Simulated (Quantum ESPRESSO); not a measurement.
Electric field gradients in BiF$_{3}$ (changed cell)

```yaml
crystal:
  lattice:
    - [4.12393, 0.00000, 0.00000]
    - [-2.06196, 3.57143, 0.00000]
    - [0.00000, 0.00000, 7.02804]
  atoms:
    - { symbol: Bi, position: [0.33333, 0.66667, 0.25000] }
    - { symbol: Bi, position: [0.66667, 0.33333, 0.75000] }
    - { symbol: F, position: [0.00000, 0.00000, 0.75000] }
    - { symbol: F, position: [0.00000, 0.00000, 0.25000] }
    - { symbol: F, position: [0.66667, 0.33333, 0.08465] }
    - { symbol: F, position: [0.33333, 0.66667, 0.91535] }
    - { symbol: F, position: [0.33333, 0.66667, 0.58465] }
    - { symbol: F, position: [0.66667, 0.33333, 0.41535] }
```
The cell was made here from a computed Materials Project entry: F5 and its equivalents moved by 0.04 Å along (0.00, 0.00, 1.00), space group kept. The parent is BiF3 in P6₃/mmc; whether this form has been observed was not checked. Stability against distortions was not tested.

Computed: field gradients by a PBE PAW density (pw.x of a modified build of Quantum ESPRESSO, JTH datasets) with the all-electron reconstruction of Petrilli and co-workers, 22.5 Ha, k-mesh 6×6×3 through Γ.

| site | site symmetry | Vzz (10²¹ V/m²) | η_Q | ∣C_Q∣ (MHz) |
|---|---|---|---|---|
| Bi (atoms 1, 2) | -6m2 | -15.36 | 0.00 | 192 (²⁰⁹Bi) |
| F1 (atoms 3, 4) | -6m2 | -7.07 | 0.00 | – |
| F2 (atoms 5, 6, 7, 8) | 3m | 2.44 | 0.00 | – |

Quadrupole moments taken as inputs (sizes, barn, from the tables of PySCF and pymatgen): ²⁰⁹Bi 0.516.

Convention: |Vzz| is the largest principal value, η_Q = (Vxx − Vyy)/Vzz, |C_Q| = |eQVzz/h|. Cores are frozen. Against all-electron runs on small test molecules, this scheme's |Vzz| missed by −6 to +4 % (−29 % in KF) on F. Bi had no test against all-electron runs. Spin–orbit coupling is left out, a limit on Bi.
